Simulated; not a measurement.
The relaxed structure here is a generated cell of Ge: the first start was made by placing the elements on the sites of a structure type, and the end was not matched to a known phase here, so it may be hypothetical. Known forms of Ge include space group No. 227.

A relaxed structure of Ge. These are r2SCAN (plane waves to 500 eV, PAW, scalar-relativistic) values and carry that method's errors.

```cif
data_Ge
_chemical_formula_sum 'Ge1'
_space_group_name_H-M_alt 'P 1'
_space_group_IT_number 1
_cell_length_a 2.85461
_cell_length_b 2.85461
_cell_length_c 2.64678
_cell_angle_alpha 90.000
_cell_angle_beta 90.000
_cell_angle_gamma 120.000
loop_
_space_group_symop_operation_xyz
  'x, y, z'
loop_
_atom_site_label
_atom_site_type_symbol
_atom_site_fract_x
_atom_site_fract_y
_atom_site_fract_z
_atom_site_occupancy
Ge1 Ge 0.00000 0.00000 0.00000 1
```

Question: Find the space group and the Wyckoff positions (tolerance 0.01 Å).

Answer: Space group P6/mmm (No. 191); a = b = 2.855 Å, c = 2.647 Å, α = β = 90.00°, γ = 120.00°

```json
[
 {"atom": "Ge", "site": "1a", "symmetry": "6/mmm", "x": "0.0000", "y": "0.0000", "z": "0.0000"}
]
```

This is the AFLOW prototype A_hP1_191_a (A_f, as in Sn).

Question: Give the shortest distances between elements (the closest pairs, up to four, under 3.6 Å).

Answer: Ge–Ge 2.65 Å.

| Item | Result |
|---|---|
| Volume per atom | 18.68 Å³ |
| Density | 6.46 g/cm³ |
| Band gap | no gap (metallic) |
| Density of states at the Fermi level | about 0.33 states/eV/atom (0.05 eV Fermi–Dirac broadening, 19×19×17 k-mesh) |

No spin polarisation in the result.

The run could not lose the symmetry of its start: the end is stationary, and may be a saddle point rather than a minimum.

It was reached from a disturbed copy of a Im-3m (No. 229) cell (bcc (W type)), against which it lies -0.20 eV/atom.
